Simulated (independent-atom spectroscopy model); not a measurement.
**Angle-resolved photoemission from 0.51 nm In₂O₃ on Si**

Calculated: angle-resolved photoelectron peak ratio of a uniform film on a substrate, with effective attenuation lengths from TPP-2M inelastic mean free paths (nominal band gaps) corrected for elastic scattering by the single-scattering albedo, Dirac-Hartree-Slater cross sections, magic-angle geometry in the dipole approximation. Angles are from the surface normal. Film In₂O₃ (7.02 g/cm³) on Si (2.33 g/cm³), photon energy 1486.7 eV, peaks In 3d5/2 (film) and Si 2s (substrate).

Attenuation lengths: 1.53 nm for the film peak in the film, 1.89 nm for the substrate peak in the film and 2.75 nm in the substrate.

The ratio is R = R∞·[1 − exp(−d/(L_f cos θ))]/exp(−d/(L_s cos θ)), with L_f and L_s the first two lengths and R∞ = 4.659 the ratio of the bulk signals, which holds the third.

| emission angle (°) | film/substrate ratio |
| --- | --- |
| 0 | 1.73 |
| 10 | 1.76 |
| 20 | 1.85 |
| 30 | 2.03 |
| 40 | 2.33 |
| 45 | 2.56 |
| 50 | 2.86 |
| 55 | 3.28 |
